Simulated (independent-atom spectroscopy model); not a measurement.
Model calculation of the specular X-ray reflectivity by Parratt recursion with Névot-Croce roughness and Henke factors; no beam divergence or background; θ is the grazing angle of incidence, not 2θ. Photon energy 6930.3 eV (λ = 1.7890 Å).

Problem. A film of CaF₂ lies on Si (density 2.33 g/cm³, roughness 0.23 nm). What thickness, density and surface roughness give this curve?

| θ (°) | log₁₀ R |
| --- | --- |
| 0.08 | -0.01 |
| 0.11 | -0.02 |
| 0.14 | -0.02 |
| 0.17 | -0.03 |
| 0.2 | -0.04 |
| 0.23 | -0.06 |
| 0.26 | -0.09 |
| 0.29 | -0.27 |
| 0.32 | -0.94 |
| 0.35 | -1.00 |
| 0.38 | -1.52 |
| 0.41 | -1.51 |
| 0.44 | -1.62 |
| 0.47 | -2.02 |
| 0.5 | -2.04 |
| 0.53 | -2.00 |
| 0.56 | -2.28 |
| 0.59 | -2.52 |
| 0.62 | -2.39 |
| 0.65 | -2.44 |
| 0.68 | -2.75 |
| 0.71 | -2.86 |
| 0.74 | -2.72 |
| 0.77 | -2.80 |
| 0.8 | -3.10 |
| 0.83 | -3.15 |
| 0.86 | -3.01 |
| 0.89 | -3.09 |
| 0.92 | -3.39 |
| 0.95 | -3.42 |
| 0.98 | -3.27 |
| 1.01 | -3.34 |
| 1.04 | -3.63 |
| 1.07 | -3.68 |
| 1.1 | -3.50 |
| 1.13 | -3.56 |
| 1.16 | -3.84 |
| 1.19 | -3.92 |
| 1.22 | -3.73 |
| 1.25 | -3.75 |
| 1.28 | -4.03 |
| 1.31 | -4.15 |
| 1.34 | -3.95 |
| 1.37 | -3.93 |
| 1.4 | -4.19 |
| 1.43 | -4.37 |
| 1.46 | -4.16 |
| 1.49 | -4.11 |
| 1.52 | -4.33 |
| 1.55 | -4.57 |
| 1.58 | -4.37 |
| 1.61 | -4.27 |
| 1.64 | -4.46 |
| 1.67 | -4.75 |
| 1.7 | -4.58 |
| 1.73 | -4.44 |
| 1.76 | -4.58 |
| 1.79 | -4.91 |
| 1.82 | -4.80 |
| 1.85 | -4.61 |

Solution. The curve was made with thickness 40.5 nm, density 2.96 g/cm³ and roughness 0.4 nm. In a fit the fringe spacing fixes the thickness, the fringe contrast, and the critical angle where the film's is the higher one, the density, and the decay at high angle the roughness. Three successive clear minima on this grid, from 1.55° to 1.79°, give λ/(2Δsin θ) ≈ 43 nm without a refraction correction.
